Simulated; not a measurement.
A starting guess for SiRu$_{2}$:

```yaml
crystal:
  lattice:
    - [3.96263, 0.00000, 0.00000]
    - [-1.98131, 3.43174, 0.00000]
    - [0.00000, 0.00000, 4.85531]
  atoms:
    - { symbol: Si, position: [0.33333, 0.66667, 0.25000] }
    - { symbol: Si, position: [0.66667, 0.33333, 0.75000] }
    - { symbol: Ru, position: [0.00000, 0.00000, 0.00000] }
    - { symbol: Ru, position: [0.00000, 0.00000, 0.50000] }
    - { symbol: Ru, position: [0.33333, 0.66667, 0.75000] }
    - { symbol: Ru, position: [0.66667, 0.33333, 0.25000] }
```

### Question
What pressure does the unnamed program at the PBE level (PAW) find here?

### Answer
78.5 GPa.

### Question
Cell and atoms are relaxed under the start's symmetry. What changes?

### Answer
The volume grows by 21.9 % and the energy changes by -497 meV/atom; space group P6_3/mmc. Structure at the end of this first relaxation, on a coarse k-mesh:
```yaml
crystal:
  lattice:
    - [4.17242, 0.00000, 0.00000]
    - [-2.08621, 3.61343, 0.00000]
    - [0.00000, 0.00000, 5.34040]
  atoms:
    - { symbol: Si, position: [0.33333, 0.66667, 0.25000] }
    - { symbol: Si, position: [0.66667, 0.33333, 0.75000] }
    - { symbol: Ru, position: [0.00000, 0.00000, 0.00000] }
    - { symbol: Ru, position: [0.00000, 0.00000, 0.50000] }
    - { symbol: Ru, position: [0.33333, 0.66667, 0.75000] }
    - { symbol: Ru, position: [0.66667, 0.33333, 0.25000] }
```

A made-up cell: these elements were put on the sites of a structure type; neither database checked (COD, Materials Project) lists it. Whether it is the stable phase at ambient conditions was not checked. The PBE relaxation kept the symmetry of its start; whether a distortion lowers the energy is not shown. The run is not spin-polarised.

Potentials: the later of the program's two PAW sets.
